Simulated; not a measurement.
Cu (fcc (Cu type)), relaxed and computed with several functionals (plane waves, PAW). Much of their spread follows the volume that each gives.

| functional | V (Å³/atom) | B₀ by P(V) fit (GPa) |
|---|---|---|
| r²SCAN | 11.46 | 163 |
| PBEsol | 11.31 | 168 |
| PBE | 11.94 | ? |
| LDA | 10.88 | 188 |

### Question
Fit a straight line to ln B₀ against ln V and predict the withheld value.

### Answer
Least squares on the 3 shown rows: ln B₀ = -2.78 × ln V + (11.871), with a scatter of 0.3 %. For PBE this gives 145. The run itself gave 141, a miss of 2.8 % of that. PBE's volume lies outside the range of the shown rows, so this is an extrapolation, and the small scatter of three points about a two-parameter line says little about its error.

All cells were relaxed under the symmetry of their starts (and spin orders); stability against distortions was not tested throughout. Rows with no word on spin ran without spin polarisation.

Potentials: the earlier of the program's two PAW sets. The files were generated under PBE; for other functionals the program regenerates the frozen cores, and for LDA and PBEsol the local potential too.

The program is a plane-wave DFT code.
